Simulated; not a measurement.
Li (9R (Sm type)), relaxed with PBE+D3(BJ) (plane waves, PAW): a = 2.9560 Å, b = 2.9560 Å, c = 21.7132 Å, α = 90.00°, β = 90.00°, γ = 120.00°.

Q: The same phase is relaxed and computed with PBE in the same code. What is the cell now?

A: a = 3.0565 Å, b = 3.0565 Å, c = 22.5061 Å, α = 90.00°, β = 90.00°, γ = 120.00°.

Not the usual ambient phase: Li, 9R (Sm type). All cells were relaxed under the symmetry of their starts (and spin orders); stability against distortions was not tested throughout.

Potentials: the later of the program's two PAW sets.

The program is a plane-wave DFT code.
